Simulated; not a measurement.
Consider the following.

Ga3Ni2:
Space group P-3m1 (No. 164); a = b = 4.077 Å, c = 4.917 Å, α = β = 90.00°, γ = 120.00°

| atom | site | symmetry | x | y | z |
|---|---|---|---|---|---|
| Ga | 2d | 3m. | 0.6667 | 0.3333 | 0.3603 |
| Ga | 1a | -3m. | 0.0000 | 0.0000 | 0.0000 |
| Ni | 2d | 3m. | 0.3333 | 0.6667 | 0.1413 |

This is the PBE-relaxed structure.

Q: All from plane-wave PAW PBE, unless another level is named. Give the highest zone-centre frequency.

A: 256 cm⁻¹.

Q: Predict the bulk modulus (Birch–Murnaghan fit).

A: 122 GPa.

The first step of the workflow began from a Materials Project structure, measured or hypothetical; the Crystallography Open Database files this formula in space group No. 164, but the cells were not matched. Its standing as an ambient phase is unchecked. The cell was relaxed with PBE under the symmetry of its start; of distortions, only those at the zone centre were tested. The run is not spin-polarised. As this level gives no gap, phonon frequencies hold no LO–TO term and depend on the k-mesh and smearing (Fermi–Dirac, 0.1 eV here). Axis ratios of metals converge slowly with the k-mesh, so a and c are less sure than the volume.

Potentials: the later of the program's two PAW sets.
